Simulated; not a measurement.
**Absorbers for cryogenic calorimeters**

Candidates compared on computed values. A cold calorimeter or bolometer resolves small energies when its absorber holds little heat, and in an insulator that falls as (T/Θ)³.

The reference row is diamond. A cube of 5 mm edge at 0.3 K; all rows have a gap at this level.

Computed with a plane-wave PAW program. Debye temperature: LDA, elastic tensor, Hill average; volume per atom, density: LDA, relaxed cell.

Working rules: C per volume = 1944 J/(K·mol)(T/Θ)³/(0.6022 V) = 3228 (T/Θ)³/V; thermodynamic noise = √(k_B T² C_total); relative noise = noise/noise_ref.

```tsv
crystal	Debye temperature (K)	V (Å³/atom)	density (g/cm³)	C (J/K per cm³)	noise (eV)	noise (relative)
diamond, reference	2260	5.51	3.62	1.370e-9	91.06	1.00
Ge3N4 (Fd-3m)	794	9.72	6.68	1.791e-8	329.2	3.6
PbClF (P4/nmm)	221	18.99	7.63	4.252e-7	1600	17.6
WO3 (P2₁/c, mP16)	350	12.94	7.44	1.571e-7	975.1	10.7
```

Runs started from generated or typed cells of the structure named: diamond; Ge3N4. No claim is made that these are known or stable phases: WO3 (P2₁/c, mP16). Of the phases: diamond is metastable against graphite at zero pressure. Over 15 meV/atom above the lowest phase of their formula at hand: Ge3N4 (50 meV/atom, PBEsol). Spin–orbit coupling is left out unless named.

For WO3 (P2₁/c, mP16), step by step:

C = 3228 × (0.3/350)³/12.94 = 1.571e-7 J/K per cm³; noise: 0.3 × √(1.3806×10⁻²³ × 1.571e-7 × 0.125)/1.602×10⁻¹⁹ = 975.1 eV; relative noise: 975.1/91.06 = 10.7.

By relative noise (lowest first): diamond (1.00 ± 0.092), Ge3N4 (3.6 ± 0.33), WO3 (P2₁/c, mP16) (10.7 ± 0.99), PbClF (17.6 ± 1.6). The ± follows from allowances picked for this note (Debye temperature 6 %, volume per atom 4 %), carried to first order and added in quadrature, each row's own inputs moving alone; ≈ joins neighbours closer than their two ± added in quadrature. On this figure 0 of 3 candidates do clearly better than the reference.

Θ comes from averaged elastic constants. Free carriers, two-level defects, nuclear spins and metal films add heat capacity that the Debye law lacks. Where several phases of a formula are at hand, those over 0.1 eV/atom above the lowest were not drawn (by r²SCAN where it compared them, else by the largest value; a layered or molecular lowest phase counts only with a dispersion term); other phases could lie lower still. The rows are a sample and no shortlist: familiar crystals first, some related and some not, whatever their agreement with measurement; tables with many equal figures were not kept. Limits of the draw: gap over 1 eV but for Si, Ge and GaAs, no magnets; for moduli and speeds, an anisotropy index under 2.5, no layered crystals; no unfamiliar magnets, and cubic perovskites only if shown or known to be stable. As a rule kept out of such tables: 4f compounds, open-shell compounds run without a Hubbard term, cells found unstable in the tests at hand, cells close to a higher symmetry, and runs set to a pressure or over 12 % in volume from the crystal's fullest run.
